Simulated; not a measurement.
NiO$_{2}$:
```xyz
3
Lattice="1.3858 0.8001 4.8401 -1.3858 0.8001 4.8401 0.0000 -1.6002 4.8401" Properties=species:S:1:pos:R:3 pbc="T T T"
Ni     0.0000     0.0000     0.0000
O      0.0000     0.0000     8.7401
O      0.0000     0.0000     5.7803
```

Relaxed with r²SCAN+D4. Special points in fractions of this cell's reciprocal vectors: Γ (0.000, 0.000, 0.000); T (0.500, 0.500, 0.500); H2 (0.815, 0.185, 0.500); H0 (0.500, -0.185, 0.185); L (0.500, 0.000, 0.000); S0 (0.342, -0.342, 0.000); S2 (0.658, 0.000, 0.342); F (0.500, 0.000, 0.500).

**Question.** List the band energies nearest the valence-band maximum at these points for r²SCAN+D4 (plane waves, PAW).

**Answer.** In eV from the valence-band maximum; four levels below and at most the lowest one above, none deeper than 8.9 eV; … stands for higher levels left out; points with the same levels are listed once.

```json
[
 {"k": "Γ", "below": "-0.90 -0.90 -0.68 -0.47", "above": "…"},
 {"k": "T", "below": "-1.76 -0.85 -0.85 -0.12", "above": "…"},
 {"k": "H2", "below": "-2.72 -2.05 -0.88 -0.88", "above": "2.00 …"},
 {"k": "L", "below": "-2.01 -1.92 -1.76 -1.10", "above": "2.27 …"},
 {"k": "S0", "below": "-2.73 -2.06 -0.93 -0.83", "above": "1.98 …"},
 {"k": "F", "below": "-2.01 -1.80 -1.49 -1.18", "above": "2.00 …"}
]
```

Space group R-3m. The workflow started from a Materials Project entry (that database holds measured and hypothetical structures alike); the Crystallography Open Database copy checked does not list it. COD files the formula under space group No. 12. Whether it is the stable phase at ambient conditions was not checked. The cell was relaxed with r²SCAN+D4 under the symmetry of its start. At this level the phase is mechanically unstable. The run is not spin-polarised. No Hubbard U is applied.

Potentials: the later of the program's two PAW sets.
